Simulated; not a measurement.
Si:
```xyz
2
Lattice="0.0000 2.7168 2.7168 2.7168 0.0000 2.7168 2.7168 2.7168 0.0000" Properties=species:S:1:pos:R:3 pbc="T T T"
Si     4.0752     4.0752     4.0752
Si     2.7168     2.7168     2.7168
```

Relaxed with PBEsol.

Give the optical modes at the zone centre with their infrared activity from DFPT, plane-wave PAW PBEsol.

Transverse frequencies, without the LO–TO term; a row sums one degenerate level.

```csv
ω (cm⁻¹),degeneracy,IR ((D/Å)²/amu),activity,symmetry
509,3,0.00,IR-inactive,T2g
```

Space group Fd-3m (diamond). The cell was relaxed with PBEsol under the symmetry of its start; phonons on a q-mesh show no instability.

Potentials: the earlier of the program's two PAW sets. The files were generated under PBE; for other functionals the program regenerates the frozen cores, and for LDA and PBEsol the local potential too.
